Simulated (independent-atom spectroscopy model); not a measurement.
Calculated thin-foil intensities (RBEB ionisation, xraylib yields and rates) for an ideal detector. Only a fixed set of main lines is modelled (Kα, Kβ; from Sc Lℓ, Lη, Lα, Lβ1-4,6,15, Lγ1-3; from Gd Mα and Mβ, which are rough), and Siegbahn partners within 80 eV are merged at their weighted mean. Lines under 0.5 % are left out. Conditions: 60 keV beam, spectrum up to 20 keV.

Task: Every element of the compound shows at least one peak. Which elements are present, and in what ratio?

| energy (keV) | relative intensity |
| --- | --- |
| 0.556 | 6.8 |
| 0.568 | 2.0 |
| 0.637 | 50.9 |
| 0.648 | 15.7 |
| 0.720 | 3.1 |
| 1.041 | 54.2 |
| 2.307 | 100.0 |
| 2.464 | 6.2 |
| 5.895 | 63.2 |
| 6.490 | 8.5 |

In this model the signal per atom, relative to the largest, is 0.949 for the peak at 5.895, 0.813 for the peak at 1.041, 1.00 for the peak at 2.307.

Result: Na₂Mn₂S₃. Assignments: 0.556 Mn Lℓ, 0.568 Mn Lη, 0.637 Mn Lα1,2, 0.648 Mn Lβ1, 0.720 Mn Lβ3,4, 1.041 Na Kα1,2, 2.307 S Kα1,2, 2.464 S Kβ1,3, 5.895 Mn Kα1,2, 6.490 Mn Kβ1,3. Intensity over signal per atom gives Mn 63.2/0.949 ≈ 67, Na 54.2/0.813 ≈ 67, S 100.0/1.00 ≈ 100, in the ratio 2 : 2 : 3.
